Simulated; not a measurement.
Problem. TaSi2 in space group P6_222 (No. 180; Ta on 3d, Si on 6j) is relaxed with PBE in a plane-wave PAW code. What lattice parameters of the conventional cell result?

Solution. a = 4.807 Å, c = 6.596 Å.

Problem. Give the free coordinates with the occupied sites.

Solution. In one choice of origin and axes:

| atom | site | symmetry | x | y | z |
|---|---|---|---|---|---|
| Ta | 3d | 222 | 0.5000 | 0.0000 | 0.5000 |
| Si | 6j | ..2 | 0.3175 | 0.1588 | 0.1667 |

Problem. Is it a metal or does it have a gap at this level?

Solution. No gap at this level.

The cell was relaxed with PBE under the symmetry of its start. The run is not spin-polarised. Spin–orbit coupling is left out wherever it is not named.

Potentials: the earlier of the program's two PAW sets.
